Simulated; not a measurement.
Starting cell, BaF$_{2}$ (space group P6_3/mmc):

```yaml
crystal:
  lattice:
    - [8.62162, 0.00000, 0.00000]
    - [-2.15540, 3.73327, 0.00000]
    - [0.00000, 0.00000, 5.78989]
  atoms:
    - { symbol: Ba, position: [0.16667, 0.66667, 0.25000] }
    - { symbol: Ba, position: [0.66667, 0.66667, 0.25000] }
    - { symbol: Ba, position: [0.33333, 0.33333, 0.75000] }
    - { symbol: Ba, position: [0.83333, 0.33333, 0.75000] }
    - { symbol: F, position: [0.00000, 0.00000, 0.50000] }
    - { symbol: F, position: [0.50000, 0.00000, 0.50000] }
    - { symbol: F, position: [0.00000, 0.00000, 0.00000] }
    - { symbol: F, position: [0.50000, 0.00000, 0.00000] }
    - { symbol: F, position: [0.33333, 0.33333, 0.25000] }
    - { symbol: F, position: [0.83333, 0.33333, 0.25000] }
    - { symbol: F, position: [0.16667, 0.66667, 0.75000] }
    - { symbol: F, position: [0.66667, 0.66667, 0.75000] }
```

A phonon eigenvector at M = (0.5, 0.0, 0.0), with a harmonic wavenumber of 319 cm⁻¹, is frozen into this cell: atom i moves by Q times the vector below, so Q is the largest atomic displacement, in Å. The cell is held. (q is in reciprocal vectors of the primitive cell; the cell shown is doubled to hold the pattern.)

```json
[
 {"atom": "Ba1", "x": "-0.052", "y": "0.090", "z": "0.000"},
 {"atom": "Ba2", "x": "0.052", "y": "-0.090", "z": "0.000"},
 {"atom": "Ba3", "x": "-0.052", "y": "0.090", "z": "0.000"},
 {"atom": "Ba4", "x": "0.052", "y": "-0.090", "z": "0.000"},
 {"atom": "F9", "x": "0.500", "y": "-0.866", "z": "0.000"},
 {"atom": "F10", "x": "-0.500", "y": "0.866", "z": "0.000"},
 {"atom": "F11", "x": "0.500", "y": "-0.866", "z": "0.000"},
 {"atom": "F12", "x": "-0.500", "y": "0.866", "z": "0.000"}
]
```

Atoms not listed stay in place.

All values below come from LDA (plane waves to 420 eV, PAW, scalar-relativistic). k mesh 9×9×6 (Γ-centred), Fermi-Dirac smearing 0.05 eV. BaF2 was relaxed with its symmetry unable to fall, and the structure is a saddle: another mode at M is imaginary (105i cm⁻¹). This structure of BaF2 comes from the Materials Project and wasn't matched to a measured cell, so whether it has been observed is unchecked; the measured ambient cells at hand have space group No. 225.

At one point of the scan the forces (eV/Å) are:

| atom | Fx | Fy | Fz |
|---|---|---|---|
| Ba1 | 0.258 | -0.816 | 0.000 |
| Ba2 | -0.577 | 0.631 | 0.000 |
| Ba3 | 0.577 | -0.631 | 0.000 |
| Ba4 | -0.258 | 0.816 | 0.000 |
| F5 | 0.000 | 0.000 | 0.000 |
| F6 | 0.000 | 0.000 | 0.000 |
| F7 | 0.000 | 0.000 | 0.000 |
| F8 | 0.000 | 0.000 | 0.000 |
| F9 | -0.414 | 1.035 | 0.000 |
| F10 | 0.689 | -0.876 | 0.000 |
| F11 | -0.689 | 0.876 | 0.000 |
| F12 | 0.414 | -1.035 | 0.000 |

**Question.** Which point is it?
A) Q = 0.150 Å
B) Q = 0.120 Å
C) Q = 0.090 Å
D) Q = 0.180 Å

**Answer.** A, Q = 0.150 Å

(For displaced atoms, the force is minus the slope of the energy, and its curvature is a force constant, which sets phonon frequencies.)
